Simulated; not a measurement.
## CsCl-type RaIr

Level of theory: DFT, r²SCAN, scalar-relativistic, no spin polarisation; plane waves to 600 eV with PAW datasets, Γ-centred 8×8×8 mesh, 0.05 eV Gaussian smearing. The datasets are the program's generated set soft_2.

```yaml
crystal:
  lattice:
    - [3.99185, 0.00000, 0.00000]
    - [0.00000, 3.99185, 0.00000]
    - [0.00000, 0.00000, 3.99185]
  atoms:
    - { symbol: Ra, position: [0.00000, 0.00000, 0.00000] }
    - { symbol: Ir, position: [0.50000, 0.50000, 0.50000] }
```

The cell came from substitution into a structure type; no database entry of this phase was matched, which doesn't show that none exists.

At this volume the pressure is -3.8 GPa, so the search was stopped short, and this level's equilibrium lies at a smaller volume.

Path: Γ–X–M–Γ–R–X | R–M, with Γ = (0.000, 0.000, 0.000), X = (0.000, 0.500, 0.000), M = (0.500, 0.500, 0.000), R = (0.500, 0.500, 0.500) in reciprocal vectors of the calculation's cell.

Task: Is it a metal or an insulator, and if it has a gap, where are the band edges on this path?

Result: A metal: bands cross the Fermi level.

Bands as a text map, energy in eV from the Fermi level (dashes), each leg drawn with the same width:
```
  5.57 |   *       *     **   *        * *       *   
  5.14 |    *     * ** **       *                 *  
  4.71 |     *   * *  *  * *     *      * *        **
  4.29 |***   *******   ********* *       **    *    
  3.86 |  **      *  ***   *    *     *  *         **
  3.43 |    **   *   * *                  *    *  *  
  3.00 |    * ***   *     *      *      *  *         
  2.57 |                **         *   *         *   
  2.14 |     *     *              *  *        * *    
  1.71 |                              ***      *     
  1.29 |      *   *                * **  *   *       
  0.86 |         *                  **      ***      
  0.43 |       *********            *****************
  0.00 |-------*----*--**---------**-*-----*-*-------
 -0.43 |********** *     ***********************     
 -0.86 |    ** * **********     **** *******   ******
 -1.29 |  ***********  *****   * **   ******   * **  
 -1.71 |**** *    *  **    ****        **       *  **
 -2.14 |           *    **      *                *   
 -2.57 |    *       ****  *                       ***
 -3.00 |   *                   *                     
 -3.43 |  *                *                         
 -3.86 |**                  ***                      
 -4.29 |                                             
 -4.71 |                                             
 -5.14 |                                             
 -5.57 |                                             
 -6.00 |                                             
        Γ      X      M      Γ      R      XR       M
```

With 37 valence electrons in the calculation's cell and no magnetic order, the bands, two electrons each, can't all be full or empty: band theory demands a metal. (Only strong correlation, outside this picture, could make a Mott insulator of it.)

No spin–orbit coupling, a notable omission for heavy elements.

The r2SCAN single point behind this (2 atoms in its input) took 25 s of wall time on 2 threads (processor not recorded). The program was a development build.
